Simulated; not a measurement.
SrRuO3 (cubic perovskite, Pm-3m) at seven volumes, PBE in a plane-wave PAW code, scaled uniformly. One row is withheld.

| V (Å³/atom) | P (GPa) |
|---|---|
| 11.319 | 19.54 |
| 11.692 | ? |
| 12.065 | 5.43 |
| 12.438 | -0.01 |
| 12.811 | -3.37 |
| 13.184 | -7.33 |
| 13.557 | -10.81 |

Fit the shown pressures and predict the withheld one.

P = (3/2)B₀(x^(7/2) − x^(5/2))[1 + (3/4)(B′ − 4)(x − 1)] with x = (V₀/V)^(2/3). Least squares on the six rows gives V₀ = 12.468 Å³/atom, B₀ = 156 GPa, B′ = 5.23. At V = 11.692, x = 1.0438 and P = 11.86 GPa. The run itself gave 12.00 GPa.

The first step of the workflow began from a Materials Project structure, measured or hypothetical; the Crystallography Open Database copy checked does not list it. COD files the formula under space group No. 62, so this cell is another polymorph or a model. Its standing as an ambient phase is unchecked. Symmetry was held in the PBE relaxation; whether a distortion lowers the energy is not shown. Spin order of the final state: ferromagnetic, chosen from 4 collinear starts compared on coarse meshes (ties went to the first, and starts can fall back to one state), not a proven ground state. No Hubbard U is applied.

Potentials: the later of the program's two PAW sets.
